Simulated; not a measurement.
In3Ru:
```
In3Ru
1.0
    7.02200     0.00000     0.00000
    0.00000     7.02200     0.00000
    0.00000     0.00000     7.29822
In Ru
12 4
Direct
  0.15520   0.15520   0.26360
  0.84480   0.84480   0.73640
  0.34480   0.65520   0.76360
  0.65520   0.34480   0.23640
  0.84480   0.84480   0.26360
  0.15520   0.15520   0.73640
  0.65520   0.34480   0.76360
  0.34480   0.65520   0.23640
  0.50000   0.00000   0.00000
  0.50000   0.00000   0.50000
  0.00000   0.50000   0.50000
  0.00000   0.50000   0.00000
  0.65599   0.65599   0.00000
  0.34401   0.34401   0.00000
  0.84401   0.15599   0.50000
  0.15599   0.84401   0.50000
```

Relaxed with r²SCAN. Special points in fractions of this cell's reciprocal vectors: Γ (0.000, 0.000, 0.000); X (0.000, 0.500, 0.000); M (0.500, 0.500, 0.000); Z (0.000, 0.000, 0.500); R (0.000, 0.500, 0.500); A (0.500, 0.500, 0.500).

List the band energies nearest the valence-band maximum at these points for plane-wave PAW r²SCAN.

In eV from the valence-band maximum; about four levels below and three above (degenerate sets whole), none deeper than 8.9 eV; points with the same levels are listed once.

```json
[
 {"k": "Γ", "below": "-0.61 -0.55 -0.53 -0.53", "above": "0.69 0.69 0.69"},
 {"k": "X", "below": "-0.67 -0.67 -0.54 -0.54", "above": "0.65 0.65 1.35 1.35"},
 {"k": "M", "below": "-0.78 -0.78 -0.28 -0.28", "above": "0.51 0.51 1.90 1.90"},
 {"k": "Z", "below": "-0.75 -0.75 -0.72 -0.72", "above": "0.46 0.46 1.48 1.48"},
 {"k": "R", "below": "-0.88 -0.88 -0.27 -0.27", "above": "0.72 0.72 1.21 1.21"},
 {"k": "A", "below": "-0.14 -0.14 -0.08 -0.08", "above": "0.86 0.86 1.72 1.72"}
]
```

Space group P4_2/mnm. The workflow started from a Materials Project entry (that database holds measured and hypothetical structures alike); the Crystallography Open Database copy checked does not list it. Whether it is the stable phase at ambient conditions was not checked. The cell was relaxed with r²SCAN under the symmetry of its start; its stability against distortions is not shown here. The run is not spin-polarised. Scalar-relativistic: spin–orbit coupling is off unless named, which matters more the heavier the elements.

Potentials: the later of the program's two PAW sets.
